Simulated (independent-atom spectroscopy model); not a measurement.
X-ray reflectivity of Be / NbN / GaN

Calculated: specular X-ray reflectivity by Parratt recursion with Névot-Croce roughness and Henke factors; no beam divergence or background; θ is the grazing angle of incidence, not 2θ. Photon energy 8047.8 eV; layers from the top.

```tsv
layer	density (g/cm³)	thickness (nm)	roughness of its top (nm)
Be	1.79	5.3	0.54
NbN	7.74	2.7	0.68
GaN	6.15	substrate	0.57
```

(θ (°), log₁₀ R): (0.100, -0.01), (0.150, -0.01), (0.200, -0.01), (0.250, -0.03), (0.300, -0.05), (0.350, -0.55), (0.400, -1.16), (0.450, -1.55), (0.500, -1.83), (0.550, -2.01), (0.600, -2.11), (0.650, -2.19), (0.700, -2.26), (0.750, -2.33), (0.800, -2.43), (0.850, -2.54), (0.900, -2.68), (0.950, -2.85), (1.000, -3.04), (1.050, -3.26), (1.100, -3.51), (1.150, -3.77), (1.200, -4.03), (1.250, -4.24), (1.300, -4.36), (1.350, -4.42), (1.400, -4.46), (1.450, -4.52), (1.500, -4.61), (1.550, -4.72), (1.600, -4.85), (1.650, -4.98), (1.700, -5.12), (1.750, -5.23), (1.800, -5.34), (1.850, -5.45), (1.900, -5.57), (1.950, -5.72), (2.000, -5.93), (2.050, -6.18), (2.100, -6.48), (2.150, -6.68), (2.200, -6.64), (2.250, -6.47), (2.300, -6.35), (2.350, -6.28), (2.400, -6.26), (2.450, -6.30), (2.500, -6.38), (2.550, -6.51), (2.600, -6.68), (2.650, -6.92), (2.700, -7.23), (2.750, -7.64), (2.800, -8.26)

The reflectivity stays below one half from 0.35° on. Away from its ends the grid shows 1 minimum deeper than 0.02 in log₁₀ R, and log₁₀ R is -8.3 at 2.8°.
